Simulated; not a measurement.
SrSi in space group Cmcm (No. 63; Sr on 4c, Si on 4c) under volume change, plane-wave PAW PBE, shape and atoms relaxed at each volume.

```json
[
 {"V (Å³/atom)": "25.239", "E − E(relaxed) (meV/atom)": "36.1", "P (GPa)": "5.04"},
 {"V (Å³/atom)": "26.071", "E − E(relaxed) (meV/atom)": "(withheld)", "P (GPa)": "(withheld)"},
 {"V (Å³/atom)": "26.903", "E − E(relaxed) (meV/atom)": "3.6", "P (GPa)": "1.42"},
 {"V (Å³/atom)": "27.735", "E − E(relaxed) (meV/atom)": "0.0", "P (GPa)": "0.00"},
 {"V (Å³/atom)": "28.567", "E − E(relaxed) (meV/atom)": "3.2", "P (GPa)": "-1.20"},
 {"V (Å³/atom)": "29.399", "E − E(relaxed) (meV/atom)": "12.1", "P (GPa)": "-2.18"},
 {"V (Å³/atom)": "30.231", "E − E(relaxed) (meV/atom)": "(withheld)", "P (GPa)": "(withheld)"}
]
```

Problem. What belongs in the gaps?

Solution. 
- 30.231, E − E(relaxed) (meV/atom): 25.5
- 30.231, P (GPa): -2.99
- 26.071, E − E(relaxed) (meV/atom): 15.2
- 26.071, P (GPa): 3.09

Problem. What does a third-order Birch–Murnaghan fit give for V₀, B₀ and B′?

Solution. V₀ = 27.74 Å³/atom, B₀ = 42.8 GPa, B′ = 4.8.

The workflow started from an entry of the Crystallography Open Database (COD). Its standing as an ambient phase is unchecked. The PBE relaxation kept the symmetry of its start; whether a distortion lowers the energy is not shown. Scalar-relativistic: spin–orbit coupling is off unless named, which matters more the heavier the elements.

Potentials: the later of the program's two PAW sets.
